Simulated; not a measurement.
Vacancy hop by nudged elastic band: K2ReF6

Input:

```yaml
crystal:
  lattice:
    - [2.94207937, 5.09583094, 0.0]
    - [-2.942081, 5.09583189, 0.0]
    - [0.0, 0.0, 9.230096]
  atoms:
    - { symbol: F, position: [0.15208952, 0.68407723, 0.38484974] }
    - { symbol: F, position: [0.15797364, 0.1609335, 0.38890593] }
    - { symbol: F, position: [0.67551435, 0.16121197, 0.38636099] }
    - { symbol: F, position: [0.8380456, 0.31507008, 0.11359135] }
    - { symbol: F, position: [0.32930742, 0.83314184, 0.114964] }
    - { symbol: F, position: [0.83354003, 0.83600999, 0.11121196] }
    - { symbol: Re, position: [0.0001606, -0.00207653, 0.00057409] }
    - { symbol: K, position: [0.33182717, 0.33664965, 0.15147576] }
    - { symbol: F, position: [0.16403348, 0.67891317, 0.88749466] }
    - { symbol: F, position: [0.16082008, 0.16767252, 0.88261809] }
    - { symbol: F, position: [0.67886164, 0.16067002, 0.88929354] }
    - { symbol: F, position: [0.83659704, 0.32313645, 0.61264164] }
    - { symbol: F, position: [0.32296924, 0.84161986, 0.61383706] }
    - { symbol: F, position: [0.83794659, 0.84033399, 0.61298008] }
    - { symbol: Re, position: [0.00525736, -0.00900994, 0.49992651] }
    - { symbol: K, position: [0.32678872, 0.34046035, 0.65091582] }
    - { symbol: K, position: [0.66338346, 0.66412645, 0.84554224] }
kpoints:
  mp_grid: { grid: [3, 3, 2] }
magnetization:
  spin_polarized: false
scf:
  occupations: { method: cold, width: 0.15 }
hamiltonian:
  pseudopotentials: { kind: paw }
  xc: pbe
basis:
  ecutwfc: 420
neb:
  images: 3
  relax_end_points: true
  climbing: true
  f_tol: 0.1
  max_iterations: 40
  order_check: false
  final_atoms:
    - { symbol: F, position: [0.15208952, 0.68407723, 0.38484974] }
    - { symbol: F, position: [0.15797364, 0.1609335, 0.38890593] }
    - { symbol: F, position: [0.67551435, 0.16121197, 0.38636099] }
    - { symbol: F, position: [0.8380456, 0.31507008, 0.11359135] }
    - { symbol: F, position: [0.32930742, 0.83314184, 0.114964] }
    - { symbol: F, position: [0.83354003, 0.83600999, 0.11121196] }
    - { symbol: Re, position: [0.0001606, -0.00207653, 0.00057409] }
    - { symbol: K, position: [0.33182717, 0.33664965, 0.15147576] }
    - { symbol: F, position: [0.16403348, 0.67891317, 0.88749466] }
    - { symbol: F, position: [0.16082008, 0.16767252, 0.88261809] }
    - { symbol: F, position: [0.67886164, 0.16067002, 0.88929354] }
    - { symbol: F, position: [0.83659704, 0.32313645, 0.61264164] }
    - { symbol: F, position: [0.32296924, 0.84161986, 0.61383706] }
    - { symbol: F, position: [0.83794659, 0.84033399, 0.61298008] }
    - { symbol: Re, position: [0.00525736, -0.00900994, 0.49992651] }
    - { symbol: K, position: [-0.33343508, 0.66358683, 0.34905328] }
    - { symbol: K, position: [0.66338346, 0.66412645, 0.84554224] }
```

Launch command:

```bash
dft run input.yaml --threads 4 --pin off --max-ram 8192MiB --backend cpu --events-out ev --progress --plain --runs-dir out
```

Origin of the cell: a database entry, scaled a little.

The cell is 1×1×2 cells of K2ReF6 with one K taken out; atom 16 (K) hops into the empty site, 4.37 Å away before the end points are relaxed. All atoms were shaken by about 0.02 Å first.

Output (shortened):

```
Warning: neb: disabling space-group detection — the band's intermediate images generally break the endpoint symmetry, so no spatial operation reduces the k-mesh or symmetrises the density, ex […]
Pseudopotentials: kind: paw
Pseudopotential: F, paw, valence charge 7, recommended cutoff 420 eV (normal), F.paw
Pseudopotential: Re, paw, valence charge 15, recommended cutoff 420 eV (normal), Re.paw
Pseudopotential: K, paw, valence charge 9, recommended cutoff 420 eV (normal), K.paw
Functional definition: PBE
  exchange = pbe_x(kappa = kappa, mu = beta*pi^2/3)
  correlation = pbe_c(beta = beta)
parallel-image band execution: 3 concurrent image workers
NEB image 0
Crystal: 17 atoms, lattice volume = 276.762 Å³
Basis set: ecut = 420 eV, 5371 PW (Γ), exchange–correlation on 80×80×128 points (8 copies of the dense FFT grid, shifted against one another)
[… 9 lines left out …]
Initial density: superposition of atomic densities (neutral atoms: chi_scale 0, normalization atom), corrected by the library's trained network
Functional: x = pbe(κ = 0.804, μ = 0.219515), c = pbe(β = 0.066725)
SCF iter   1: F=—  HF=-36056.193312 eV  Δρ=1.13e-2  dr2=1.22e0  defer=32
SCF iter   2: F=—  HF=-36056.217395 eV  S|Δr|=    0.00e0  Δρ=1.61e-2  dr2=4.34e-1  defer=34
SCF iter   3: F=—  HF=-36056.199825 eV  S|Δr|=    0.00e0  Δρ=1.07e-2  dr2=2.09e-1  defer=34
[… 18 lines left out …]
SCF iter  22: F=—  HF=-36056.188455 eV  S|Δr|=    0.00e0  Δρ=1.97e-5  dr2=7.10e-7  defer=34
SCF iter  23: F=—  HF=-36056.188455 eV  S|Δr|=    0.00e0  Δρ=1.19e-5  dr2=2.12e-7  defer=34
SCF iter  24: F=-36056.188455 eV  HF=-36056.188455 eV  S|Δr|=    0.00e0  Δρ=4.29e-6  dr2=3.49e-8
NEB iter   1: max|band force component| = 3.056e0 eV/Å  barrier→ = 3.9887 eV  barrier← = 3.9886 eV  Δτ_max = 0.1858 Å  (145 SCF iters)
NEB iter   2: max|band force component| = 9.293e-1 eV/Å  barrier→ = 2.1944 eV  barrier← = 2.1942 eV  Δτ_max = 0.1189 Å  (95 SCF iters)
NEB iter   3: max|band force component| = 2.916e-1 eV/Å  barrier→ = 1.8357 eV  barrier← = 1.8355 eV  CI = image 2  Δτ_max = 0.0763 Å  (101 SCF iters)
NEB iter   4: max|band force component| = 1.177e-1 eV/Å  barrier→ = 1.7765 eV  barrier← = 1.7763 eV  CI = image 2  Δτ_max = 0.0633 Å  (84 SCF iters)
NEB iter   5: max|band force component| = 5.069e-2 eV/Å  barrier→ = 1.7628 eV  barrier← = 1.7626 eV  CI = image 2  Δτ_max = 0.0570 Å  (75 SCF iters)
NEB iter   6: max|band force component| = 6.152e-2 eV/Å  barrier→ = 1.7586 eV  barrier← = 1.7584 eV  CI = image 2  Δτ_max = 0.0000 Å  (22 SCF iters)
--- NEB band (5 images, 6 band iterations, 522 SCF iterations, 198 more in tests of the images' electronic states and relaxations of end points) ---
  forward barrier  = 1.758596 eV
  backward barrier = 1.758432 eV
  lagrangian_above_aufbau_ev (what the smearing adds, to first order; not taken off the barriers): saddle image -0.081123 eV, end points -0.106674 and -0.106786 eV
  climbing image's point = of an order that was not read
  energies are F+E_penalty+E_count in eV, relative to image 0
  image     s (Å)  Δ vs image 0  max|band force component| (eV/Å)
      0    0.0000      0.000000                                 —
      1    1.1449      0.694668                          6.152e-2
  *   2    2.3043      1.758596                          1.713e-2
      3    3.4669      0.690936                          6.100e-2
      4    4.6149      0.000165                                 —
```

The converged band:

```
image  path over all atoms (Å)  ΔF (eV)    K x     y  z (Å)
    0                     0.00    0.000   0.00  3.39   5.87
    1                     1.14    0.695  -0.70  2.99   5.30
    2                     2.30    1.759  -1.47  2.54   4.61
    3                     3.47    0.691  -2.25  2.09   3.93
    4                     4.61    0.000  -2.94  1.69   3.36
```

Highest image (2), forces in eV/Å:

```xyz
17
Lattice="2.942 5.096 0.000 -2.942 5.096 0.000 0.000 0.000 9.230" Properties=species:S:1:pos:R:3:forces:R:3 pbc="T T T" image=2
F    -1.444    4.591    3.423   -0.003   -0.009    0.017
F     0.303    1.535    3.411   -0.011   -0.001    0.013
F     1.689    4.351    3.434   -0.005   -0.004    0.008
F     1.652    5.978    1.121   -0.011    0.004    0.007
F    -1.434    5.967    0.819    0.004    0.003    0.000
F     0.133    8.628    1.122    0.000   -0.012    0.007
Re   -0.002   -0.006   -0.002    0.000   -0.001   -0.002
K     0.068    3.433    1.457   -0.004   -0.002    0.008
F    -1.655    4.201    8.105    0.011   -0.004   -0.006
F    -0.136    1.552    8.103    0.000    0.011   -0.006
F     1.431    4.211    8.406   -0.004   -0.002    0.002
F     1.441    5.589    5.803    0.004    0.007   -0.017
F    -1.692    5.828    5.792    0.006    0.003   -0.009
F    -0.307    8.645    5.816    0.014   -0.001   -0.015
Re   -0.001   -0.006    4.613   -0.011    0.016    0.003
K    -1.473    2.543    4.613    0.006   -0.010    0.000
K    -0.071    6.746    7.769    0.004    0.002   -0.009
```

Barrier of this path: 1.76 eV forwards, 1.76 eV backwards, after 6 band iterations.

Caveats: no moments, though an odd count or open d shells may carry them; no spin-orbit coupling, though heavy elements are present; the k mesh is coarse if the cell is a metal; a small cell with a neutral vacancy and no spin, whose shape can make like sites unlike; the cell is held at a rescaled volume, and strain moves barriers; the hop was drawn among near neighbours and need not be the easiest path; few images and a loose tolerance, and neither the top nor the ends were tested for their order.

The run took 6.7 min on 4 threads of Arm Neoverse V1, on a shared host, peak memory 1.5 GiB, from the program's own first density.
